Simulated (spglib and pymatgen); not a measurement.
```
CELL_PARAMETERS angstrom
      1.99696    -4.95349     0.00000
      1.99696     4.95349     0.00000
      0.00000     0.00000     3.66745
ATOMIC_POSITIONS crystal
  Sc 0.13921 0.86079 0.75000
  Sc 0.86079 0.13921 0.25000
  Si 0.41944 0.58056 0.75000
  Si 0.58056 0.41944 0.25000
```

Problem. Give the reciprocal lattice vectors (with 2π) and the volume of the Brillouin zone.

Solution. rows in 1/Å:
```
 1.5732  -0.6342   0.0000
 1.5732   0.6342   0.0000
 0.0000   0.0000   1.7132
```

Zone volume 3.419 Å⁻³.

Problem. Reduce the Γ-centred 12×12×12 Monkhorst–Pack mesh by symmetry and time reversal: how many points are left?

Solution. 301 of 1728.

The structure is the DFT-relaxed one (GGA, GGA+U or r2SCAN) of Materials Project entry mp-9969. By spglib and pymatgen, symprec 0.01 Å.
